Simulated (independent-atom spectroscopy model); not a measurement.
La₄Cu₄SeS₃O₄: ion backscattering

Material: La₄Cu₄SeS₃O₄, density 6.292 g/cm³ (from a DFT-relaxed cell). Simulated ion backscattering from a thin film (Rutherford cross sections with L'Ecuyer screening, mean atomic weights, no energy loss or resonances); ideal resolution, and atoms about as light as the ion give no peak.

Input settings:

```yaml
task: "rbs"
elements: ["La", "Cu", "Se", "S", "O"]
counts: [4, 4, 1, 3, 4]
density: 6.292   # g/cm^3
ion: "H"
ion_energy: 0.1   # MeV
scattering_angle: 120   # deg
```

Conditions: 0.1 MeV ¹H ions, scattering angle 120°.

```
energy (keV)  assignment  relative intensity  kinematic factor  cross section (b/sr)
        82.8           O                 2.2            0.8277                  14.6
        91.0           S                 6.5            0.9100                  57.7
        95.4          Cu                27.7            0.9536                   185
        96.2          Se                 9.4            0.9625                   252
        97.8          La               100.0            0.9785                   667
```

Question: How do the shares of the listed intensity compare with the atomic fractions?

Answer: La: 68.6 % of the intensity, 25.0 % of the atoms; Cu: 19.0 % of the intensity, 25.0 % of the atoms; Se: 6.5 % of the intensity, 6.2 % of the atoms; S: 4.4 % of the intensity, 18.8 % of the atoms; O: 1.5 % of the intensity, 25.0 % of the atoms. The Rutherford cross section grows roughly as Z².
